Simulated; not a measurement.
ZnCdTe2:
```
CELL_PARAMETERS angstrom
      2.18815     1.26333     7.19883
     -2.18815     1.26333     7.19883
      0.00000    -2.52666     7.19883
ATOMIC_POSITIONS crystal
  Zn 0.49927 0.49927 0.49927
  Cd 0.00170 0.00170 0.00170
  Te 0.12961 0.12961 0.12961
  Te 0.61943 0.61943 0.61943
```

Relaxed with LDA. Special points in fractions of this cell's reciprocal vectors: Γ (0.000, 0.000, 0.000); T (0.500, 0.500, 0.500); H2 (0.813, 0.187, 0.500); H0 (0.500, -0.187, 0.187); L (0.500, 0.000, 0.000); S0 (0.344, -0.344, 0.000); S2 (0.656, 0.000, 0.344); F (0.500, 0.000, 0.500).

Question: List the band energies nearest the valence-band maximum at these points for DFT-LDA with PAW potentials.

Answer: In eV from the valence-band maximum; about four levels below and three above (degenerate sets whole), none deeper than 8.9 eV; points with the same levels are listed once.

```csv
k,below,above
Γ,-1.04 -1.04 -0.17 0.00 0.00,0.70 1.76 4.29 4.29
T,-0.83 -0.83 -0.33 -0.33,1.46 2.39 4.68 4.68
H2,-3.13 -2.82 -1.80 -1.71,2.82 2.96 4.77
L,-2.62 -2.53 -1.92 -1.42,2.35 3.10 4.34
S0,-3.24 -2.77 -1.89 -1.68,2.66 3.55 4.32
F,-2.28 -2.26 -1.02 -0.90,1.53 2.17 2.29
```

Space group R3m. The first step of the workflow began from a Materials Project structure, measured or hypothetical; the Crystallography Open Database copy checked does not list it. Whether it is the stable phase at ambient conditions was not checked. Symmetry was held in the LDA relaxation; of distortions, only those at the zone centre were tested. Spin–orbit coupling is left out wherever it is not named.

Potentials: the later of the program's two PAW sets.
